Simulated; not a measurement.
A starting guess for Pb:

```xyz
1
Lattice="0.0000 2.4750 2.4750 2.4750 0.0000 2.4750 2.4750 2.4750 0.0000" Properties=species:S:1:pos:R:3 pbc="T T T"
Pb     0.0000     0.0000     0.0000
```

Task: What pressure does the unnamed program at the LDA level (PAW) find here?

Result: -2.2 GPa.

Task: Cell and atoms are relaxed under the start's symmetry. What changes?

Result: The volume shrinks by 4.5 % and the energy changes by -10 meV/atom; space group Fm-3m. Structure at the end of this first relaxation, on a coarse k-mesh:
```xyz
1
Lattice="0.0000 2.4377 2.4377 2.4377 0.0000 2.4377 2.4377 2.4377 0.0000" Properties=species:S:1:pos:R:3 pbc="T T T"
Pb     0.0000     0.0000     0.0000
```

Symmetry was held in the LDA relaxation. Scalar-relativistic: spin–orbit coupling is off unless named, which matters more the heavier the elements.

Potentials: the earlier of the program's two PAW sets. The files were generated under PBE; for other functionals the program regenerates the frozen cores, and for LDA and PBEsol the local potential too.
